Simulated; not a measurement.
CuSn: checking dH/dP = V

Method: DFT PBEsol, scalar-relativistic, plane waves, PAW. Run with 420 eV cutoff, 12×12×8 k-mesh, Gaussian smearing of 0.10 eV, no spin polarisation.

Reference structure (relaxed):

```
Cu Sn
1.0
     4.11998    0.00000    0.00000
    -2.05999    3.56801    0.00000
     0.00000    0.00000    4.97450
Cu Sn
2 2
Direct
  0.00000 0.00000 0.00000
  0.00000 0.00000 0.50000
  0.33333 0.66667 0.25000
  0.66667 0.33333 0.75000
```

Cell and atoms were relaxed at each target pressure within the start's symmetry (P6_3/mmc), at zero temperature; other phases can be more stable under pressure. H = E + PV with P the target; E is the free energy at the smearing used, whose derivative the pressure is, per atom and counted from zero pressure. The mesh named is that at zero pressure; some other pressures ran on another.

```csv
P (GPa),V (Å³/atom),E − E0 (meV),H − H0 (meV)
0,18.281,0.0,0.0
2,17.900,2.4,225.8
5,17.426,12.6,556.5
10,16.764,43.1,1089.5
20,15.751,134.6,2100.7
40,14.408,379.5,3976.7
```

**Question.** Thermodynamics gives dH/dP = V along a relaxed path. Integrate V over P by the trapezoid rule and compare with the computed enthalpies.

**Answer.** With 1 eV/Å³ = 160.22 GPa, each step adds the mean volume times ΔP / 160.22:
| P (GPa) | ∫V dP (meV) | H − H0 (meV) | difference (meV) |
| --- | --- | --- | --- |
| 2 | 225.8 | 225.8 | 0.0 |
| 5 | 556.6 | 556.5 | 0.1 |
| 10 | 1090.0 | 1089.5 | 0.6 |
| 20 | 2104.7 | 2100.7 | 4.0 |
| 40 | 3987.1 | 3976.7 | 10.4 |

V(P) curves upward, so the trapezoid rule runs high; integrating a smooth curve through the same points (P as a polynomial of degree 4 in ln V) puts that excess at about 9.4 meV at 40 GPa, against the 10.4 meV found.

**Question.** At 40 GPa, how much of the enthalpy change is stored energy and how much is the PV term?

**Answer.** E rises by 379 meV/atom and PV is 40 × 14.408 / 160.22 = 3597 meV/atom, so PV makes 90 % of ΔH. So between rival structures at high pressure a small difference in volume can outweigh the difference in energy: 1 % of this volume is worth 36.0 meV/atom at this pressure.

**Question.** What bulk modulus do the lowest pressures give, and how is the compression shared among the axes?

**Answer.** From the pressures that the runs reached, -2.05 GPa (18.728 Å³) and 2.04 GPa (17.900 Å³), B = −ΔP/Δln V = 4.09 / 0.0452 = 91 GPa, a mean over that range. The linear compressibilities −Δln(length)/ΔP are 3.89 along a, 3.89 along b, 3.27 along c (in TPa⁻¹). With fixed angles they add up to 1/B: 11.05 against 11.05. Softest: a and b, at 35 % of the volume change per axis.

Run times: 7 of the runs behind this (inputs of 4 atoms) took 79 s to 1.9 min of wall time each (median 86 s), on one thread of AMD EPYC 7R43 (Zen 3) or Intel Xeon at 2.5 GHz (Skylake/Cascade Lake). Among them: PBEsol cell relaxation, 79 s. Launch command: `dft run input.yaml --threads 1 --pin off --max-ram 2560MiB --backend cpu --events-out ev --progress --plain --runs-dir out`. The hosts were shared, so the times are rough. The program was a development build.
